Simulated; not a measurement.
Input and command of a calculation (plane waves; scalar-relativistic PAW potentials unless the input names others):

```yaml
crystal:
  lattice:
    - [13.2, 0.0, 0.0]
    - [0.0, 14.3, 0.0]
    - [0.0, 0.0, 5.6879469637]
  atoms:
    - { symbol: B, position: [0.5592947473, 0.4933901865, 0.3642481542] }
    - { symbol: B, position: [0.4337806588, 0.4207206416, 0.8761879291] }
    - { symbol: B, position: [0.5648043609, 0.6300579469, 0.8761918631] }
    - { symbol: As, position: [0.5532482126, 0.4966133572, 0.0036021798] }
    - { symbol: As, position: [0.4412195403, 0.4239278459, 0.5157275518] }
    - { symbol: As, position: [0.5653955822, 0.6225117305, 0.5157285534] }
    - { symbol: H, position: [0.6349170382, 0.453103083, 0.4297871638] }
    - { symbol: H, position: [0.4394910133, 0.3399381408, 0.9382536871] }
    - { symbol: H, position: [0.3564557306, 0.4603732595, 0.9334066419] }
    - { symbol: H, position: [0.4890041745, 0.6721123066, 0.9335511347] }
    - { symbol: H, position: [0.6435076126, 0.6658173657, 0.9381165272] }
    - { symbol: H, position: [0.6491672016, 0.445457887, 0.9323901616] }
    - { symbol: H, position: [0.4410129476, 0.326847793, 0.4109409618] }
    - { symbol: H, position: [0.3431466415, 0.4590251786, 0.4100325244] }
    - { symbol: H, position: [0.4833687783, 0.683330351, 0.4101823927] }
    - { symbol: H, position: [0.6563113865, 0.6712619568, 0.4107854349] }
  symmetry: { detect: false }
basis:
  ecutwfc: "250 eV"
kpoints:
  mp_grid: { grid: [1, 1, 6] }
hamiltonian:
  xc: pbesol
scf:
  occupations: { method: gaussian, width: 0.05 }
  convergence: { dr2_threshold: 1.0e-08 }
output:
  forces: true
  eigenvalues: true
  stress: true
```

```bash
dft run input.yaml --threads 4 --pin off --max-ram 11264MiB --backend cpu --events-out ev --progress --plain --runs-dir out
```

Abridged log:
```
Warning: basis.ecutwfc = 250 eV is below the records' recommended 420 eV, and the density's cutoff is lower with it unless basis.ecutrho_ratio is high enough to keep the records' density cutoff: compare with a run at a higher cutoff
Warning: output.stress: scf.convergence.dr2_threshold = 1e-8 eV is looser than the 1.6e-9 eV advised for a printed stress (1e-10 eV for each atom of the cell: 16). ...
Pseudopotentials: kind: paw
Pseudopotential: B, paw, valence charge 3, recommended cutoff 420 eV (normal)
Pseudopotential: As, paw, valence charge 15, recommended cutoff 420 eV (normal)
Pseudopotential: H, paw, valence charge 1, recommended cutoff 420 eV (normal)
Functional definition: PBEsol
Crystal: 16 atoms, lattice volume = 1073.657 Å³
Basis set: ecut = 250 eV, 9689 PW (Γ), exchange–correlation on 144×150×60 points (8 copies of the dense FFT grid, shifted against one another)
Bands: 48, of which v1, the nominal top of the filled ones, is band 32 counted from 1 (31 counted from 0)
Symmetry: 1 space group operations
k-points: 4 of 6 (time reversal used)
Initial density: superposition of atomic densities (neutral atoms: chi_scale 0, normalization atom), corrected by the library's trained network
Initial wavefunctions: pseudopotential atomic-orbital guess
Functional: x = pbesol(κ = 0.804, μ = 0.12345679), c = pbesol(β = 0.046)
SCF iter   1: F=—  HF=-15050.004849 eV  |F-HF|=—  |Δ(HF+E_count)|=         —  Δρ=4.03e-3  dr2=1.36e-1  ethr=1.77e-3  ⟨swp⟩=7.0  Hψ=933  notcnv=0  defer=2
SCF iter   2: F=—  HF=-15049.762843 eV  |F-HF|=—  |Δ(HF+E_count)|=   2.42e-1  Δρ=1.89e-3  dr2=2.76e-2  ethr=2.13e-4  ⟨swp⟩=2.5  Hψ=375  notcnv=0  defer=43
SCF iter   3: F=—  HF=-15049.757204 eV  |F-HF|=—  |Δ(HF+E_count)|=   5.64e-3  Δρ=6.77e-4  dr2=2.85e-3  ethr=4.32e-5  ⟨swp⟩=2.0  Hψ=298  notcnv=0  defer=15
automatic band count: iteration 3 solves 41 bands in place of 48: the levels show a gap, and the empty bands left out lie too high to hold charge; the band table lists the bands solved (type scf.n_extra_bands for more)
SCF iter   4: F=—  HF=-15049.758163 eV  |F-HF|=—  |Δ(HF+E_count)|=   9.58e-4  Δρ=2.08e-4  dr2=3.00e-4  ethr=4.46e-6  ⟨swp⟩=2.5  Hψ=252  notcnv=0  defer=15
SCF iter   5: F=—  HF=-15049.758341 eV  |F-HF|=—  |Δ(HF+E_count)|=   1.78e-4  Δρ=2.91e-5  dr2=1.34e-5  ethr=4.69e-7  ⟨swp⟩=2.0  Hψ=215  notcnv=0  defer=15
SCF iter   6: F=—  HF=-15049.758384 eV  |F-HF|=—  |Δ(HF+E_count)|=   4.26e-5  Δρ=8.19e-6  dr2=9.98e-7  ethr=2.09e-8  ⟨swp⟩=3.0  Hψ=334  notcnv=0  defer=15
SCF iter   7: F=—  HF=-15049.758345 eV  |F-HF|=—  |Δ(HF+E_count)|=   3.91e-5  Δρ=3.07e-6  dr2=1.61e-7  ethr=1.56e-9  ⟨swp⟩=2.0  Hψ=232  notcnv=0  defer=15
SCF iter   8: F=-15049.758345 eV  HF=-15049.758345 eV  |F-HF|=1.15e-8  |Δ(HF+E_count)|=   2.34e-7  Δρ=8.34e-7  dr2=9.01e-9  ethr=1.56e-11  ⟨swp⟩=12.0  Hψ=823  notcnv=0
SCF 1 converged in 8 iterations: F = -15049.758345 eV  dr2 = 9.01e-9
SCF converged after 8 iterations
Free energy (F): -15049.758345 eV
Harris-Foulkes:  -15049.758345 eV  (|F-HF|=1.15e-8)
Internal energy: -15049.758345 eV  (E = F + TS)
E sigma→0 (E₀):  -15049.758345 eV
Fermi energy:    -2.451937 eV
--- Forces (eV/Å), atoms counted from 1 ---
  atom   1  B     -0.09952338     0.05777083    -0.07639776
  atom   2  B      0.11760202     0.07354322    -0.08343533
  atom   3  B     -0.01069817    -0.13966495    -0.08531879
  atom   4  As    -0.05417949     0.03668362     0.01389884
  atom   5  As     0.02312041     0.03166071     0.04230071
  atom   6  As    -0.00965848    -0.04212930     0.04313888
  atom   7  H      0.17077897    -0.09770595     0.05946710
  atom   8  H      0.01054828    -0.19489224     0.05917783
  atom   9  H     -0.17404659     0.09797609     0.05727668
  atom  10  H     -0.17063305     0.10110079     0.05727975
  atom  11  H      0.17710573     0.08805202     0.06068341
  atom  12  H      0.07716559    -0.04559438    -0.01948471
  atom  13  H      0.00362741    -0.07863802    -0.03219058
  atom  14  H     -0.06986070     0.02749795    -0.03181191
  atom  15  H     -0.05967467     0.04800347    -0.03159107
  atom  16  H      0.06834598     0.03632541    -0.03297104
--- Stress (GPa, compression-positive) ---
        0.180916      -0.037376       0.000315
       -0.037376       0.133146      -0.000524
        0.000315      -0.000524       0.067771
  P = ⅓ Tr σ = 0.1273 GPa (1.273 kbar)
```

Apart from outputs, empty bands and the relaxation, which only the reference makes, the input differs from a reference run on usual settings in scf.convergence.dr2_threshold: not typed → 1e-08; basis.ecutwfc: 420 → "250 eV"; crystal.symmetry: not typed → {"detect": false}. The reference, at the same geometry, ended its own course with pressure 0.00 GPa (averaged over a cell that holds vacuum), largest force 0.016 eV/Å, gap on the mesh 4.58 eV. This run converged in 8 SCF iterations with an energy at zero smearing 199 meV/atom above the reference's, pressure 0.13 GPa (averaged over a cell that holds vacuum), largest force 0.208 eV/Å, gap on the mesh 4.59 eV. Its cutoff is looser than usual, and the result moved.

It took 1.7 s on 4 threads of Intel(R) Xeon(R) 6975P-C (Granite Rapids), with other jobs on the host, peak memory 0.77 GiB.